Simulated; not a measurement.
SiC:
```xyz
2
Lattice="0.0000 2.1785 2.1785 2.1785 0.0000 2.1785 2.1785 2.1785 0.0000" Properties=species:S:1:pos:R:3 pbc="T T T"
Si     3.2677     3.2677     3.2677
C      0.0000     0.0000     0.0000
```

Tensor components refer to the Cartesian frame of this cell.

Q: Give the high-frequency dielectric tensor and the Born effective charge tensors of the independent atoms from DFPT, DFT-PBEsol with PAW potentials.

A: 
ε∞:
```
7.06  0.00  0.00
0.00  7.06  0.00
0.00  0.00  7.06
```
Z* of atom 1 (Si), rows: field, columns: displacement, in e:
```
2.72  0.00  0.00
0.00  2.72  0.00
0.00  0.00  2.72
```
Z* of atom 2 (C), rows: field, columns: displacement, in e:
```
-2.72   0.00   0.00
 0.00  -2.72   0.00
 0.00   0.00  -2.72
```

Space group F-43m (zinc blende). Symmetry was held in the PBEsol relaxation.

Potentials: the earlier of the program's two PAW sets. The files were generated under PBE; for other functionals the program regenerates the frozen cores, and for LDA and PBEsol the local potential too.
